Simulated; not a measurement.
**Two-dimensional VAs4Si2, first-principles data**

VAs4Si2:
```yaml
crystal:
  lattice:
    - [3.64245, 0.00000, 0.00000]
    - [-1.82123, 3.15446, 0.00000]
    - [0.00000, 0.00000, 46.00000]
  atoms:
    - { symbol: As, position: [0.33333, 0.66667, 0.39341] }
    - { symbol: Si, position: [0.66667, 0.33333, 0.41748] }
    - { symbol: As, position: [0.66667, 0.33333, 0.46878] }
    - { symbol: V, position: [0.00000, 0.00000, 0.50000] }
    - { symbol: As, position: [0.66667, 0.33333, 0.53122] }
    - { symbol: Si, position: [0.66667, 0.33333, 0.58252] }
    - { symbol: As, position: [0.33333, 0.66667, 0.60659] }
```
The run is spin-polarised; directions of the spins, atom by atom: 0 0 0 ↑ 0 0 0.
The layer is periodic in x and y and isolated along z.

Method: PBE in a plane-wave PAW code. Lattice and atoms are relaxed at this level; other levels are named.

**Structure**

```
Item                                        Result
-------------------------------------  -----------
In-plane lattice                       a = 3.642 Å
Distance between the outermost nuclei       9.81 Å
```

**Electronic structure**

```
Property                                               Result
-------------------------------------------  ----------------
Band gap                                     0.20 eV (direct)
Valence-band maximum                                     at K
Conduction-band minimum                                  at K
Ionisation potential (Kohn–Sham)                      4.98 eV
Electron affinity (Kohn–Sham)                         4.78 eV
Electron effective mass, in the valley at K           0.46 mₑ
Hole effective mass, in the valley at K               0.45 mₑ
```

**Magnetism**

```
Item                       Value
--------------  ----------------
Magnetic order     ferromagnetic
Net moment      0.14 μB per atom
```

Space group P-6m2 (MA2Z4 (prismatic core, outer Z over the empty site)-type). The layer was typed in or built on a layer type; whether it exists free-standing was not checked. Symmetry was held in the PBE relaxation; its stability against distortions is not shown here. The final state is ferromagnetic, chosen from 2 collinear starts compared on coarse meshes (ties went to the first, and starts can fall back to one state), not a proven ground state. Spin–orbit coupling is left out wherever it is not named.

Potentials: the later of the program's two PAW sets.
